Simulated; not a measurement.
YSi (CsCl type), relaxed with PBE (plane waves, PAW): a = b = c = 3.5380 Å, α = β = γ = 90.00°.

ΔH_f (eV/atom): -0.43
B₀ by P(V) fit (GPa): 73.6

### Question
The same phase is relaxed and computed with r²SCAN in the same code. What are the cell and these values now?

### Answer
a = b = c = 3.5443 Å, α = β = γ = 90.00°.

ΔH_f (eV/atom): -0.44
B₀ by P(V) fit (GPa): 76.1

Constructed cells (a structure type filled with these elements, in neither database checked): YSi, CsCl type. Unstable at this level: YSi, CsCl type with r²SCAN. All cells were relaxed under the symmetry of their starts (and spin orders); stability against distortions was not tested throughout. Named crystals with no word on spin ran without spin polarisation. Scalar-relativistic: spin–orbit coupling is off unless named, which matters more the heavier the elements.

Potentials: the earlier of the program's two PAW sets. The files were generated under PBE; for other functionals the program regenerates the frozen cores, and for LDA and PBEsol the local potential too.

The program is a plane-wave DFT code.

Formation energies count from the lowest solids of the elements computed at the same level, not from gases.
